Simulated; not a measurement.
Input:

V$_{2}$O$_{3}$:
```
V2O3
1.0
    2.42609     1.40070     4.77099
   -2.42609     1.40070     4.77099
    0.00000    -2.80141     4.77099
O V
6 4
Direct
  0.07437   0.42563   0.75000
  0.75000   0.07437   0.42563
  0.42563   0.75000   0.07437
  0.92563   0.57437   0.25000
  0.25000   0.92563   0.57437
  0.57437   0.25000   0.92563
  0.84038   0.84038   0.84038
  0.65962   0.65962   0.65962
  0.15962   0.15962   0.15962
  0.34038   0.34038   0.34038
```
The run is spin-polarised; directions of the spins, atom by atom: 0 0 0 0 0 0 ↑ ↑ ↑ ↑.

This is the PBE-relaxed structure.

Task: All from PBE in a plane-wave PAW code, unless another level is named. Give the electronic character.

Result: metallic (no gap).

Task: And the formation energy from the elements (no fitted shifts)?

Result: -2.25 eV/atom.

Task: Next, the density of states at the Fermi level?

Result: 0.17 states/eV per atom (mean over ±0.08 eV).

Space group R-3c (corundum). The PBE relaxation kept the symmetry of its start. The final state is ferromagnetic, chosen from 5 collinear starts compared on coarse meshes (ties went to the first, and starts can fall back to one state), not a proven ground state. No Hubbard U is applied. The compound may be a true metal, but semilocal functionals without U, or a wrong spin order, can also close a gap. The references are the lowest solids computed at this level, not always the standard phases (solids in place of the gases).

Potentials: the later of the program's two PAW sets.
